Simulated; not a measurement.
Input:

Si2Mo:
```cif
data_Mo8Si16
_chemical_formula_sum 'Si16 Mo8'
_space_group_name_H-M_alt 'Fddd :1'
_space_group_IT_number 70
_space_group_name_Hall 'F 2 2 -1d'
_cell_length_a 4.57218
_cell_length_b 7.96186
_cell_length_c 8.72199
_cell_angle_alpha 90.000
_cell_angle_beta 90.000
_cell_angle_gamma 90.000
loop_
_atom_site_label
_atom_site_type_symbol
_atom_site_symmetry_multiplicity
_atom_site_Wyckoff_symbol
_atom_site_fract_x
_atom_site_fract_y
_atom_site_fract_z
_atom_site_occupancy
Si1 Si 16 f 0.00000 0.33590 0.00000 1
Mo1 Mo 8 a 0.00000 0.00000 0.00000 1
```
(The calculation used a cell of 6 atoms; values per cell refer to that cell.)

This is the PBEsol-relaxed structure.

Problem. All from PBEsol (plane waves, PAW), unless another level is named. Predict the electronic character.

Solution. metallic (no gap).

Problem. Next, the formation energy from the elements (no fitted shifts)?

Solution. -0.53 eV/atom.

Problem. And the density of states at the Fermi level?

Solution. 0.11 states/eV per atom (mean over ±0.08 eV).

The start of the workflow was typed in or built on a structure type; neither database checked (COD, Materials Project) lists it. It is not the phase usual at ambient conditions (space group No. 139). The PBEsol relaxation kept the symmetry of its start; whether a distortion lowers the energy is not shown. The run is not spin-polarised. The references are the lowest solids computed at this level, not always the standard phases. Spin–orbit coupling is left out wherever it is not named.

Potentials: the earlier of the program's two PAW sets. The files were generated under PBE; for other functionals the program regenerates the frozen cores, and for LDA and PBEsol the local potential too.
